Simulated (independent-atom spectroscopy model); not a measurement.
X-ray reflectivity of Hf / WSe₂ / Si

Simulated: specular X-ray reflectivity by Parratt recursion with Névot-Croce roughness and Henke factors; no beam divergence or background; θ is the grazing angle of incidence, not 2θ. Photon energy 8047.8 eV; layers from the top.

```
layer  density (g/cm³)  thickness (nm)  roughness of its top (nm)
   Hf            13.18            37.2                       0.77
 WSe₂             8.94            1.87                       0.62
   Si             2.33       substrate                       0.62
```

```
θ (°)  log₁₀ R
 0.08    -0.01
 0.11    -0.02
 0.14    -0.02
 0.17    -0.03
  0.2    -0.04
 0.23    -0.04
 0.26    -0.05
 0.29    -0.06
 0.32    -0.07
 0.35    -0.09
 0.38    -0.11
 0.41    -0.15
 0.44    -0.26
 0.47    -0.56
  0.5    -0.91
 0.53    -0.98
 0.56    -1.38
 0.59    -1.37
 0.62    -1.50
 0.65    -1.95
 0.68    -1.67
 0.71    -1.96
 0.74    -2.29
 0.77    -2.01
  0.8    -2.28
 0.83    -2.64
 0.86    -2.35
 0.89    -2.51
 0.92    -2.94
 0.95    -2.72
 0.98    -2.74
 1.01    -3.13
 1.04    -3.10
 1.07    -3.01
  1.1    -3.29
 1.13    -3.44
 1.16    -3.29
 1.19    -3.47
 1.22    -3.73
 1.25    -3.58
 1.28    -3.65
 1.31    -4.02
 1.34    -3.90
 1.37    -3.81
  1.4    -4.17
 1.43    -4.37
 1.46    -4.03
 1.49    -4.16
 1.52    -4.85
 1.55    -4.45
 1.58    -4.23
 1.61    -4.65
 1.64    -5.35
 1.67    -4.52
  1.7    -4.52
 1.73    -5.34
 1.76    -5.24
 1.79    -4.68
 1.82    -4.88
 1.85    -6.62
```

The reflectivity stays below one half from 0.47° on. Away from its ends the grid shows 12 minima deeper than 0.02 in log₁₀ R, and log₁₀ R is -6.6 at 1.85°. Above the critical angle this step would barely resolve the fastest fringes.
